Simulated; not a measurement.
## Relaxation of Ge2W

These are results of an electronic-structure code, DFT PBEsol, scalar-relativistic, plane waves, PAW, not measurements. Settings: 420 eV cutoff, 18×18×18 k-mesh, Gaussian smearing of 0.10 eV, no spin polarisation.

What was changed in Si2W: Si → Ge on all its sites, cell and atoms relaxed.

Spin–orbit coupling is left out, which can shift energies with elements as heavy as these.

Command:

```bash
dft run input.yaml --threads 1 --pin off --max-ram 2560MiB --backend cpu --events-out ev --progress --plain --runs-dir out
```

Input:

```yaml
crystal:
  lattice:
    - [-1.6512910929, 1.6512910929, 4.0299925882]
    - [1.6512910929, -1.6512910929, 4.0299925882]
    - [1.6512910929, 1.6512910929, -4.0299925882]
  atoms:
    - { symbol: Ge, position: [0.3344989448, 0.3344989448, 0.0] }
    - { symbol: Ge, position: [0.6655010552, 0.6655010552, 0.0] }
    - { symbol: W, position: [0.0, 0.0, 0.0] }
basis:
  ecutwfc: 420
kpoints:
  mp_grid: { grid: [18, 18, 18] }
hamiltonian:
  xc: pbesol
scf:
  occupations: { method: gaussian, width: 0.1 }
output:
  forces: true
  stress: true
  eigenvalues: true
relax:
  adjacent_minimum: "off"
  f_tol: 0.01
  max_steps: 60
  cell: { stress_tol: 0.1 }
```

F is the free energy. Steps run on the plane waves of an earlier cell, but the last one, and at times one on the way, on a freshly chosen basis, so a repeated geometry can differ a little in energy.

Steps:

| step | F − F(1) (eV) | largest force component (eV/Å) | V (Å³/atom) | P (GPa) |
| --- | --- | --- | --- | --- |
| 1 | 0.0000 | 0.365 | 14.652 | 3.31 |
| 2 | -0.0191 | 0.006 | 15.032 | -1.50 |
| 3 | -0.0214 | 0.001 | 14.920 | -0.10 |
| 4 | -0.0214 | 0.001 | 14.912 | -0.01 |
| 5 | -0.0216 | 0.001 | 14.912 | -0.01 |

Relaxed structure:

```yaml
crystal:
  lattice:
    - [-1.65268, 1.65268, 4.09477]
    - [1.65268, -1.65268, 4.09477]
    - [1.65268, 1.65268, -4.09477]
  atoms:
    - { symbol: Ge, position: [0.33721, 0.33721, 0.00000] }
    - { symbol: Ge, position: [0.66279, 0.66279, 0.00000] }
    - { symbol: W, position: [0.00000, 0.00000, 0.00000] }
```

It takes space group I4/mmm (No. 139, tetragonal). The conventional cell has a = 3.305 Å, b = 3.305 Å, c = 8.190 Å, α = 90.00°, β = 90.00°, γ = 90.00°. Around Ge (site symmetry 4mm) lie 5 Ge at 2.67 to 2.74 Å and 5 W at 2.69 to 2.76 Å. W (site symmetry 4/mmm) has 10 Ge at 2.69 to 2.76 Å as nearest neighbours.

The run converged. The run took 2.9 min on 1 thread of Intel(R) Xeon(R) Platinum 8259CL CPU @ 2.50GHz (Skylake/Cascade Lake), with other jobs on the host, peak memory 0.78 GiB.